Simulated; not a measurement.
B:
```xyz
12
Lattice="2.4493 1.4141 4.1715 -2.4493 1.4141 4.1715 0.0000 -2.8282 4.1715" Properties=species:S:1:pos:R:3 pbc="T T T"
B     -1.5787     0.9114     2.8122
B      1.5787    -0.9114     9.7022
B      0.0000    -1.8229     2.8122
B      0.0000     1.8229     9.7022
B      1.5787     0.9114     2.8122
B     -1.5787    -0.9114     9.7022
B     -1.0073     0.5815     4.4750
B      1.0073    -0.5815     8.0394
B      0.0000    -1.1631     4.4750
B      0.0000     1.1631     8.0394
B      1.0073     0.5815     4.4750
B     -1.0073    -0.5815     8.0394
```

Relaxed with r²SCAN. Special points in fractions of this cell's reciprocal vectors: Γ (0.000, 0.000, 0.000); T (0.500, 0.500, 0.500); H2 (0.757, 0.243, 0.500); H0 (0.500, -0.243, 0.243); L (0.500, 0.000, 0.000); S0 (0.372, -0.372, 0.000); S2 (0.628, 0.000, 0.372); F (0.500, 0.000, 0.500).

Problem. List the band energies nearest the valence-band maximum at these points for r²SCAN in a plane-wave PAW code.

Solution. In eV from the valence-band maximum; about four levels below and three above (degenerate sets whole), none deeper than 8.9 eV; points with the same levels are listed once.

```
k                     below           above
--  -----------------------  --------------
Γ   -1.39 -0.92 -0.92 -0.38  1.67 4.91 4.91
T    -3.08 -1.92 -1.92 0.00  2.89 3.01 3.01
H2  -2.60 -2.40 -2.03 -1.90  1.91 2.93 3.37
L   -2.73 -2.08 -1.78 -0.67  2.16 3.46 3.98
S0  -2.88 -2.59 -2.09 -1.83  2.07 2.42 3.44
F   -3.04 -2.77 -2.22 -2.08  1.64 2.93 3.06
```

Space group R-3m (α-B12). The r²SCAN relaxation kept the symmetry of its start; phonons on a q-mesh show no instability.

Potentials: the later of the program's two PAW sets.
